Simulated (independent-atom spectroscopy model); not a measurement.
Microprobe k-ratios of LiBi

Material: LiBi, density 7.528 g/cm³ (from a DFT-relaxed cell). k-ratios are calculated against notional pure-element standards by Monte Carlo with 8000 tracks; absorption is included, secondary fluorescence is not, and H to Be give no line.

Beam 20 keV at normal incidence, take-off angle 52.5°.

```csv
line,mass share (%),k-ratio,k / mass fraction,escaping fraction,mean depth (nm)
Bi Mα,96.8,0.970,1.00,0.75,380
```

Run: 0.52 s of CPU time on 1 thread of Intel(R) Xeon(R) Processor @ 2.60GHz (shared host), peak memory 0.87 GiB. The time includes the standards where they had not yet been cached.
